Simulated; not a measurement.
MgAlF5 in space group Immm (No. 71; Pearson symbol oI14) at seven volumes, r²SCAN in a plane-wave PAW code, shape and atoms relaxed at each. One row is withheld.

```tsv
V (Å³/atom)	P (GPa)	gap on the k-mesh (eV)
10.284	12.49	8.52
10.623	7.61	8.31
10.962	3.48	8.11
11.301	-0.01	7.92
11.640	-2.97	7.73
11.979	-5.47	7.54
12.318	?	?
```

Fit the shown pressures and predict the withheld one.

P = (3/2)B₀(x^(7/2) − x^(5/2))[1 + (3/4)(B′ − 4)(x − 1)] with x = (V₀/V)^(2/3). Least squares on the six rows gives V₀ = 11.300 Å³/atom, B₀ = 107 GPa, B′ = 4.54. At V = 12.318, x = 0.9441 and P = -7.59 GPa. The run itself gave -7.58 GPa.

Do the same for the gap.

A parabola in y = ln(V/V₀) gives E_g = 7.92 + (-6.4)y + (0)y² eV; at y = 0.0863 that is 7.36 eV. The run gave 7.37 eV.

The workflow started from an entry of the Crystallography Open Database (COD). Its standing as an ambient phase is unchecked. Symmetry was held in the r²SCAN relaxation; its stability against distortions is not shown here.

Potentials: the later of the program's two PAW sets.
